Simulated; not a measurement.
SiOs:
```xyz
2
Lattice="2.9193 0.0000 0.0000 0.0000 2.9193 0.0000 0.0000 0.0000 2.9193" Properties=species:S:1:pos:R:3 pbc="T T T"
Si     1.4596     1.4596     1.4596
Os     0.0000     0.0000     0.0000
```

Relaxed with LDA.

Task: List the phonon frequencies at the special points (DFPT on a 4×4×4 q-mesh, Fourier-interpolated; LDA in a plane-wave PAW code).

Result: In cm⁻¹; no LO–TO term at Γ, as the run had none.

```json
[
 {"q": "Γ", "frequencies": "0 0 0 244 244 244"},
 {"q": "X", "frequencies": "96 96 207 307 307 522"},
 {"q": "M", "frequencies": "99 177 177 231 323 323"},
 {"q": "R", "frequencies": "194 194 194 351 351 351"}
]
```

Space group Pm-3m (CsCl type). The workflow started from a Materials Project entry (that database holds measured and hypothetical structures alike); the Crystallography Open Database copy checked does not list it. COD files the formula under space group No. 198. Its standing as an ambient phase is unchecked. The LDA relaxation kept the symmetry of its start; whether a distortion lowers the energy is not shown. No spin polarisation was allowed. As this level gives no gap, phonon frequencies hold no LO–TO term and depend on the k-mesh and smearing (Fermi–Dirac, 0.1 eV here). Spin–orbit coupling is left out wherever it is not named.

Potentials: the later of the program's two PAW sets.
